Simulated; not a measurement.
Input file of a DFT run on ThAgGe with the program:

```yaml
crystal:
  lattice:
    - [4.3502232891, 0.0, 0.0]
    - [-2.1751116445, 3.7674038805, 0.0]
    - [0.0, 0.0, 3.9936959837]
  atoms:
    - { symbol: Th, position: [0.0, 0.0, 0.0] }
    - { symbol: Ag, position: [0.6666666667, 0.3333333333, 0.5] }
    - { symbol: Ge, position: [0.3333333333, 0.6666666667, 0.5] }
basis:
  ecutwfc: 420
  ecutrho_ratio: 4
kpoints:
  mp_grid: { grid: [8, 8, 8] }
hamiltonian:
  xc: pbesol
scf:
  occupations: { method: gaussian, width: 0.05 }
output:
  forces: true
  stress: true
  eigenvalues: true
relax:
  f_tol: 0.01
  max_steps: 40
  cell: { stress_tol: 0.1, fix: [volume] }
```

The start was a prototype's sites filled with these elements, not a measured cell.

Before reading the output: what should come out?

Energy lowered by 0.2 meV/atom, pressure 2.2 GPa, gap on the mesh zero (metallic) (PBEsol, scalar-relativistic).

What the program printed, in part:

```
Pseudopotentials: kind: paw
Pseudopotential: Th, paw, valence charge 12, recommended cutoff 420 eV (normal), Th.paw
Pseudopotential: Ag, paw, valence charge 19, recommended cutoff 420 eV (normal), Ag.paw
Pseudopotential: Ge, paw, valence charge 14, recommended cutoff 420 eV (normal), Ge.paw
Crystal: 3 atoms, lattice volume = 65.453 Å³
Basis set: ecut = 420 eV, 1291 PW (Γ), exchange–correlation on 60×60×54 points (8 copies of the dense FFT grid, shifted against one another)
Bands: 27, of which v1, the nominal top of the filled ones, is band 23 counted from 1 (22 counted from 0)
Symmetry: 12 space group operations
Space group: P-6m2 (ITA 187), of the structure as read, at distance tolerance 4.0e-5 Å
k-points: 50 of 512 (time reversal used)
Initial density: superposition of atomic densities (neutral atoms: chi_scale 0, normalization atom), corrected by the library's trained network
Initial wavefunctions: pseudopotential atomic-orbital guess
Functional: x = pbesol(κ = 0.804, μ = 0.12346), c = pbesol(β = 0.046)
```

SCF trace (energy estimate counted from the last row; the run made several SCF loops, for ionic steps, more bands or searches for a lower state, numbered loop.iteration):
```tsv
iteration	ΔE (eV)	density residual (eV)
1.1	-0.007	3.59e-2
1.2	1.3e-04	2.88e-3
1.3	5.1e-04	9.07e-4
1.4	6.5e-04	3.32e-5
1.5	6.9e-04	8.42e-6
1.6	6.9e-04	1.74e-6
1.7	6.9e-04	1.07e-7
1.8	6.9e-04	5.10e-9
2.1	-9.2e-05	2.78e-4
2.2	-2.4e-05	1.03e-4
2.3	5.0e-06	4.71e-6
2.4	8.0e-06	6.69e-7
2.5	8.0e-06	8.20e-8
3.1	-2.0e-05	4.44e-7
3.2	0.000	1.19e-7
3.3	0.000	1.22e-8
3.4	0.000	1.91e-9
3.5	0.000	1.88e-10
3.6	0.000	1.19e-11
```

```
SCF converged after 6 iterations
Free energy (F): -24833.374091 eV
E sigma→0 (E₀):  -24833.372661 eV
Entropy (-TS):   -0.002861 eV (-0.954 meV/atom)
Fermi energy:    15.442950 eV
--- Per-component energies (eV) ---
  E_band       = -342.064133
  E_kinetic    = 865.555125
  E_local      = -5513.777067  (includes V_loc(G=0)·N_el)
  E_nonlocal   = 658.441485
  E_hartree    = 2448.350813
  E_xc         = -647.666149
  E_vxc        = -480.900442  (∫ρ·V_xc dr)
  E_paw        = -17684.668794  (= ΣΔE_a)
  E_vpaw       = -768.085261  (= ΣTr[D̂ρ^β])
  E_aug_tail   = 0.000592  (compensation charges beyond the density's cutoff)
  E_ewald      = -4960.985239
  E_core_change = 1.378004  (= ΣΔE_core)
  E_smearing   = -0.002861  (= −TS)
--- Forces (eV/Å), atoms counted from 1 ---
  atom   1  Th     0.00000000     0.00000000     0.00000000
  atom   2  Ag     0.00000000     0.00000000     0.00000000
  atom   3  Ge     0.00000000     0.00000000     0.00000000
--- Stress (GPa, compression-positive) ---
        2.196940       0.000000       0.000000
        0.000000       2.196940       0.000000
        0.000000       0.000000       2.218781
  P = ⅓ Tr σ = 2.2042 GPa (22.042 kbar)
--- Band table (eV; the first three rows and the last of 50) ---
  k-point 0: bands = ["-77.5475", "-41.0614", "-41.0614", "-40.9580", "-24.2920", "-8.5354", "-8.5354", "-8.4822", "-8.4822", "-8.4710", "-2.0411", "-2.0411", "-2.0009", "5.2409", "9.2853", "9.2853", "9.6777", "9.9892", "9.9892", "14.3511", "14.3511", "14.6508", "15.4806", "15.9708", "17.1288", "17.1288", "17.5296"]
  k-point 1: bands = ["-77.5475", "-41.0614", "-41.0614", "-40.9582", "-24.2887", "-8.5352", "-8.5352", "-8.4828", "-8.4828", "-8.4702", "-2.1182", "-2.0307", "-2.0307", "5.4547", "9.2392", "9.2392", "9.7567", "9.9865", "9.9865", "14.4614", "14.4785", "14.4785", "15.0700", "16.1842", "17.0268", "17.0268", "17.5094"]
  k-point 2: bands = ["-77.5475", "-41.0614", "-41.0614", "-40.9586", "-24.2807", "-8.5345", "-8.5345", "-8.4842", "-8.4842", "-8.4682", "-2.3822", "-2.0057", "-2.0057", "5.9877", "9.1461", "9.1461", "9.9566", "9.9566", "9.9741", "13.1071", "14.8330", "14.8330", "15.7040", "16.4014", "16.7406", "16.7406", "17.4493"]
  k-point 49: bands = ["-77.5474", "-41.0618", "-41.0616", "-40.9591", "-24.2578", "-8.5407", "-8.5354", "-8.4887", "-8.4834", "-8.4615", "-2.5339", "-2.2654", "-2.1561", "6.5546", "9.6246", "9.7858", "9.8895", "10.0282", "10.4937", "11.2414", "13.6383", "14.0764", "15.1662", "17.0272", "17.1394", "17.2106", "17.5095"]
--- Relaxed structure (2 steps of the walk, 2 accepted, 1 SCFs on fresh bases) ---
  F+E_penalty+E_count = -24833.37409149 eV   max|allowed force component| = 2.467e-16 eV/Å   (the final SCF, on the basis selected at the relaxed cell)
  cell:  # Å, volume = 65.4529 Å³
    - [4.36113, 0.00000, 0.0]
    - [-2.18057, 3.77685, 0.0]
    - [0.0, 0.0, 3.97374]
  atoms:
    - { symbol: Th, position: [0.00000, 0.00000, 0.0] }
    - { symbol: Ag, position: [0.66667, 0.33333, 0.50000] }
    - { symbol: Ge, position: [0.33333, 0.66667, 0.50000] }
```

It took about 50 core-seconds on a shared host.

Total energies depend on the potentials used, so only differences within one code and one set of settings carry meaning.

No spin–orbit coupling, a notable omission for heavy elements. The cell is a metal with an odd number of electrons, and spin polarisation wasn't tried.
